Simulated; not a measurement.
# Bi2S3: ²⁰⁹Bi NMR of the central transition

Cell: a structure deposited in the COD (listed for 1.0 GPa), its atoms then relaxed with PBE in this cell.

Space group Pnma (No. 62); a = 11.1360, b = 3.9574, c = 11.0350 Å.

| site | Wyckoff | site symmetry | x | y | z |
| --- | --- | --- | --- | --- | --- |
| Bi1 | 4c | .m. | 0.0067 | 0.2500 | 0.6753 |
| Bi5 | 4c | .m. | 0.3338 | 0.2500 | 0.4686 |
| S9 | 4c | .m. | 0.0503 | 0.2500 | 0.1297 |
| S13 | 4c | .m. | 0.3771 | 0.2500 | 0.0566 |
| S17 | 4c | .m. | 0.2185 | 0.2500 | 0.8049 |

One atom of each set is listed.

Method: Kohn–Sham DFT, r2SCAN, plane waves and PAW, scalar-relativistic, 500 eV cutoff, Γ-centred 3×7×3 k-points, Fermi–Dirac smearing 0.02 eV.

²⁰⁹Bi has I = 9/2 and Q = -516.0 mb (Pyykkö 2018); at 21.1 T its Larmor frequency is ν₀ = 146.9 MHz (from the bare nuclear moment; shielding lowers the observed one by a per cent or two). Only the quadrupole interaction is simulated: positions count from each site's isotropic chemical shift, and shift anisotropy, dipolar and J coupling are left out.

(1) Give C_Q, η, the quadrupolar product P_Q = |C_Q|(1 + η²/3)^½, the second-order isotropic shift and the breadth of the pattern (static powder) for each Bi site.

## Answers

(1) 

```csv
site,first shell,C_Q (MHz),η,P_Q (MHz),δ_QIS (ppm),breadth (kHz)
Bi1,7 S at 2.70–3.22 Å,-63.9,0.69,68.8,-305,327
Bi5,7 S at 2.64–3.22 Å,231,0.09,232,-3457,2838
```

δ_QIS = −(ν_Q²/30ν₀²)[I(I+1) − 3/4](1 + η²/3) × 10⁶ ppm with ν_Q = 3|C_Q|/[2I(2I−1)]; it falls as 1/B₀² in ppm, and the breadth as 1/B₀ in kHz.

Spin–orbit coupling is left out, which by the program's warning shifts gradients at and beside heavy atoms such as Bi by some per cent, and by up to a factor of two. Newer work puts Q(²⁰⁹Bi) near −420 mb, which would lower these couplings by about a fifth.

The run behind this (20 atoms in its input) took 1.8 min of wall time on 2 threads of Arm Neoverse V1, with a peak memory of 2.3 GiB. Command: `dft run input.yaml --threads 2 --pin off --max-ram 5120MiB --backend cpu --events-out ev --progress --plain --runs-dir out`. The host was shared, and the program was a development build.
